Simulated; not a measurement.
**Energy ranking of LaO6 structures**

Method: DFT PBE, scalar-relativistic, plane waves, PAW. All cells share a 420 eV cutoff and Γ-centred k meshes spaced at most about 0.3 Å⁻¹ (about 0.25 or finer for metals, 2π included). No spin polarisation.

Energies over the elements count from the elements' standard structures at the same level (O₂ as a molecule), with no fitted energy shifts.

Temperature and zero-point effects are left out. The comparison covers the computed candidates alone. Weakly bound directions are ill-defined at this level, which has no dispersion term (Im-3m), and this can change margins and order among such cells. In Pm-3m, Fm-3m, Im-3m an odd number of electrons in the primitive cell allows no gap without spin; a larger cell or a magnetic state could open one. A magnetic state wasn't ruled out in cells without spin, among them Pm-3m, Fm-3m, Im-3m.

Invented guesses were relaxed alike, and ends that match in structure were merged. ΔE counts from the first row. Coordination counts O atoms around La (those within 1.25 times the shortest such distance or 1.15 times the sum of covalent radii; the shortest distance is added where it is long for a bond). The ends were matched against large subsets of the Crystallography Open Database and the Materials Project, so a missing match doesn't prove that a structure is unreported.

```json
{"#": "1", "reached from": "PrB6 type (Pm-3m)", "type and space group": "Pm-3m (No. 221)", "atoms": "7", "Å³/atom": "14.8", "coordination": "La 24 from 3.4 Å", "ΔE (meV/atom)": "0", "gap on mesh (eV)": "0.00", "in databases": "no match"}
{"#": "2", "reached from": "random cell", "type and space group": "Fm-3m (No. 225)", "atoms": "7", "Å³/atom": "12.2", "coordination": "La 12", "ΔE (meV/atom)": "347", "gap on mesh (eV)": "0.00", "in databases": "no match"}
{"#": "3", "reached from": "RhF6 type (Im-3m)", "type and space group": "Im-3m (No. 229)", "atoms": "7", "Å³/atom": "19.8", "coordination": "La 6", "ΔE (meV/atom)": "752", "gap on mesh (eV)": "0.00", "in databases": "no match"}
```

The lowest: Space group Pm-3m (No. 221), cubic, a = 4.693 Å. La has 24 O at 3.38 Å; around O lie 1 O at 1.32 Å, 4 O at 2.39 Å, 9 O at 3.37–3.45 Å and 4 La at 3.38 Å. Its energy over the elements is −0.01 eV/atom. The formation energy is too near zero to say whether this cell lies below the elements. An observed structure of this formula, if there is one, may be missing.

```xyz
7
Lattice="4.6930 0.0000 0.0000 0.0000 4.6930 0.0000 0.0000 0.0000 4.6930" Properties=species:S:1:pos:R:3 pbc="T T T"
La    0.0000    0.0000    0.0000
O     4.0339    2.3465    2.3465
O     0.6591    2.3465    2.3465
O     2.3465    2.3465    4.0339
O     2.3465    2.3465    0.6591
O     2.3465    0.6591    2.3465
O     2.3465    4.0339    2.3465
```

The second: Space group Fm-3m (No. 225), cubic, a = 6.995 Å. La has 12 O at 2.47 Å; O has 8 O at 2.47 Å and 2 La at 2.47 Å. Counting O atoms around La, the first has La 24 from 3.4 Å and the second has La 12. The first holds O–O pairs (shortest 1.32 Å, as in superoxide); in the second the shortest O–O distance is 2.47 Å. Cells relaxed within their symmetry can be saddle points. Some structure types and database cells were kept out of the candidates from the start, so a known form may be missing.
